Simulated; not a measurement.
AlPt:
```
CELL_PARAMETERS angstrom
      0.00000     2.54033     2.54033
      2.54033     0.00000     2.54033
      2.54033     2.54033     0.00000
ATOMIC_POSITIONS crystal
  Pt 0.00000 0.00000 0.00000
  Al 0.50000 0.50000 0.50000
```

Relaxed with PBEsol. Special points in fractions of this cell's reciprocal vectors: Γ (0.000, 0.000, 0.000); X (0.500, 0.000, 0.500); U (0.625, 0.250, 0.625); K (0.375, 0.375, 0.750); L (0.500, 0.500, 0.500); W (0.500, 0.250, 0.750).

Problem. List the band energies nearest the Fermi level at these points for PBEsol (plane waves, PAW).

Solution. In eV from the Fermi level; about four levels below and three above (degenerate sets whole), none deeper than 8.9 eV; … stands for higher levels left out; points with the same levels are listed once.

| k | below | above |
|---|---|---|
| Γ | -3.50 -3.50 -3.50 -3.38 -3.38 | 5.70 5.70 5.70 |
| X | -2.79 -1.84 -1.84 -0.76 | 1.58 1.58 … |
| U | -3.43 -2.06 -1.78 -0.28 | 0.59 3.28 … |
| L | -4.22 -4.22 -2.19 -2.19 -1.13 | 6.76 6.76 … |
| W | -4.17 -4.17 -4.00 -1.83 -1.40 | 0.25 0.25 1.76 |

Space group Fm-3m (rock salt). The start of the workflow was typed in or built on a structure type; neither database checked (COD, Materials Project) lists it. Whether it is the stable phase at ambient conditions was not checked. The PBEsol relaxation kept the symmetry of its start; of distortions, only those at the zone centre were tested. The run is not spin-polarised. Scalar-relativistic: spin–orbit coupling is off unless named, which matters more the heavier the elements.

Potentials: the earlier of the program's two PAW sets. The files were generated under PBE; for other functionals the program regenerates the frozen cores, and for LDA and PBEsol the local potential too.
